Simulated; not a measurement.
Mn3Ga:
```
Mn3Ga
1.0
    2.82394    -4.67202     0.00000
    2.82394     4.67202     0.00000
    0.00000     0.00000     4.39577
Mn Ga
6 2
Cartesian
  1.41101   0.87119   3.29683
  4.23686  -0.87119   1.09894
  2.82394  -3.20678   1.09894
  2.82394   3.20678   3.29683
  4.23686   0.87119   3.29683
  1.41101  -0.87119   1.09894
  2.82394  -1.50045   3.29683
  2.82394   1.50045   1.09894
```
The run is spin-polarised; directions of the spins, atom by atom: ↑ ↑ ↓ ↓ ↑ ↑ 0 0.

Relaxed with r²SCAN. Special points in fractions of this cell's reciprocal vectors: Γ (0.000, 0.000, 0.000); Y (-0.500, 0.500, 0.000); C0 (-0.341, 0.659, 0.000); Σ0 (0.341, 0.341, 0.000); Z (0.000, 0.000, 0.500); A0 (0.341, 0.341, 0.500); E0 (-0.341, 0.659, 0.500); T (-0.500, 0.500, 0.500); S (0.000, 0.500, 0.000); R (0.000, 0.500, 0.500).

### Question
List the band energies nearest the Fermi level at these points for r²SCAN (plane waves, PAW).

### Answer
In eV from the Fermi level; about four levels below and three above (degenerate sets whole), none deeper than 8.9 eV; points with the same levels are listed once.

```tsv
k	below	above
Γ ↑	-1.73 -1.29 -1.19 -0.62	0.85 0.92 1.01
Y ↑	-0.35 -0.27 -0.19 -0.19	0.58 0.83 1.13
C0 ↑	-1.07 -0.73 -0.65 -0.59	0.46 0.50 0.55
Z ↑	-0.99 -0.99 -0.09 -0.09	0.23 0.23 1.21 1.21
A0 ↑	-2.68 -2.68 -2.10 -2.10	0.03 0.03 0.37 0.37
T ↑	-1.49 -1.49 -0.93 -0.93	0.22 0.22 1.01 1.01
S ↑	-2.09 -1.10 -0.24 -0.09	0.36 0.43 0.65
R ↑	-1.46 -1.46 -1.14 -1.14	0.63 0.63 1.12 1.12
Γ ↓	-2.31 -1.81 -0.93 -0.56	0.07 0.25 0.56
Y ↓	-1.57 -1.43 -0.23 -0.15	0.02 0.31 0.59
C0 ↓	-1.05 -0.98 -0.17 -0.02	0.31 0.60 0.78
Z ↓	-1.24 -1.24 -0.29 -0.29	0.51 0.51 0.74 0.74
A0 ↓	-1.14 -1.14 -0.60 -0.60	0.40 0.40 0.68 0.68
T ↓	-2.37 -2.37 -1.22 -1.22	0.18 0.18 0.54 0.54
S ↓	-1.29 -1.21 -0.14 -0.08	0.35 0.63 0.70
R ↓	-1.79 -1.79 -0.02 -0.02	0.43 0.43 0.66 0.66
```

Space group Cmcm. The first step of the workflow began from a Materials Project structure, measured or hypothetical; the Crystallography Open Database copy checked does not list it. Its standing as an ambient phase is unchecked. The r²SCAN relaxation kept the symmetry of its start, as lowered by the spin order; whether a distortion lowers the energy is not shown. Spin order of the final state: ferrimagnetic, chosen from 5 collinear starts compared on coarse meshes (ties went to the first, and starts can fall back to one state), not a proven ground state. Hexagonal Mn3Ga is known as a noncollinear triangular antiferromagnet, an order that collinear runs cannot give, so these levels belong to a model spin order. The program gave a warning on the electronic state, which may not be the lowest. Point labels follow the Cmcm cell of the run; the structure before the spin order lowered its symmetry was hexagonal, P6_3/mmc. Scalar-relativistic: spin–orbit coupling is off unless named, which matters more the heavier the elements.

Potentials: the later of the program's two PAW sets.
